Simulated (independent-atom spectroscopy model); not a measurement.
# Ion backscattering of Sm₂Fe₅Co₁₂C

Material: Sm₂Fe₅Co₁₂C, density 8.384 g/cm³ (from a DFT-relaxed cell). Simulated ion backscattering from a thin film (Rutherford cross sections with L'Ecuyer screening, mean atomic weights, no energy loss or resonances); ideal resolution, and atoms about as light as the ion give no peak.

Conditions: 2 MeV ⁴He ions, scattering angle 150°.

```tsv
energy (keV)	assignment	relative intensity	kinematic factor	cross section (b/sr)
547	C	0.34	0.2736	0.0436
1530	Fe	38.6	0.7649	0.993
1552	Co	100.0	0.7758	1.07
1811	Sm	87.8	0.9054	5.64
```
